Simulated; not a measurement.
Tb:
```yaml
crystal:
  lattice:
    - [1.80179, 1.04026, 8.75549]
    - [-1.80179, 1.04026, 8.75549]
    - [0.00000, -2.08053, 8.75549]
  atoms:
    - { symbol: Tb, position: [0.00000, 0.00000, 0.00000] }
    - { symbol: Tb, position: [0.77802, 0.77802, 0.77802] }
    - { symbol: Tb, position: [0.22198, 0.22198, 0.22198] }
```

Relaxed with r²SCAN+D4. The run started spin-polarised and ended ferromagnetic.

Task: Which orbitals make up the states near the Fermi level in plane-wave PAW r²SCAN+D4?

Result: Within 0.5 eV of the Fermi level: Tb 4f 72 %, Tb 5d 25 %. Projections are on Löwdin-orthogonalised atomic valence shells; empty p or d shells of many metals are not among them.

Task: Tabulate the density of states.

Result: States/eV per cell of 3 atoms, in 0.25 eV bins, energy from the Fermi level.

```tsv
E (eV)	total	Tb 4f	Tb 5d	Tb 6s
-6.10	0.00	0.00	0.00	0.00
-5.85	60.98	60.62	0.01	0.01
-5.60	11.06	10.97	0.00	0.04
-5.35	0.10	0.00	0.00	0.09
-5.10	0.15	0.00	0.01	0.12
-4.85	0.22	0.04	0.01	0.15
-4.60	12.10	11.83	0.04	0.18
-4.35	0.31	0.06	0.04	0.19
-4.10	0.38	0.01	0.06	0.28
-3.85	0.47	0.00	0.09	0.33
-3.60	0.57	0.00	0.14	0.38
-3.35	0.68	0.00	0.21	0.42
-3.10	0.85	0.00	0.32	0.46
-2.85	1.20	0.00	0.60	0.51
-2.60	1.45	0.00	0.85	0.51
-2.35	1.57	0.00	0.98	0.49
-2.10	1.71	0.01	1.15	0.46
-1.85	2.08	0.01	1.53	0.43
-1.60	2.54	0.03	1.99	0.41
-1.35	3.55	0.13	2.91	0.38
-1.10	7.21	3.40	3.39	0.28
-0.85	12.05	8.41	3.24	0.25
-0.60	4.31	0.30	3.63	0.22
-0.35	4.12	0.28	3.37	0.25
-0.10	2.55	0.54	1.80	0.13
0.15	8.87	6.22	2.39	0.15
0.40	28.66	25.43	2.93	0.16
0.65	6.21	2.15	3.72	0.17
0.90	5.02	0.72	3.86	0.24
1.15	8.19	3.89	3.78	0.26
1.40	32.98	28.78	3.75	0.23
1.65	7.09	2.57	4.11	0.23
1.90	4.99	0.26	4.43	0.17
2.15	4.82	0.20	4.17	0.26
2.40	3.94	0.09	3.56	0.17
2.65	3.76	0.07	3.34	0.21
```

Space group R-3m (9R (Sm type)). The workflow started from a Materials Project entry (that database holds measured and hypothetical structures alike); the Crystallography Open Database copy checked does not list it. It is not the phase usual at ambient conditions (space group No. 194). The r²SCAN+D4 relaxation kept the symmetry of its start; its stability against distortions is not shown here. Spin order of the final state: ferromagnetic, the only order run, not a proven ground state. Caveat: open 4f shells can settle in a state that is not the lowest. Other orbital occupations within this spin state were not tried. No Hubbard U is applied, and the 4f weight at the Fermi level is a known failing of semilocal functionals for open 4f shells: in real Tb the 4f levels lie well away from the Fermi level, where the states are mainly 5d and 6s. The pairwise dispersion correction was not fitted to metals. Scalar-relativistic: spin–orbit coupling is off unless named, which matters more the heavier the elements.

Potentials: the later of the program's two PAW sets.
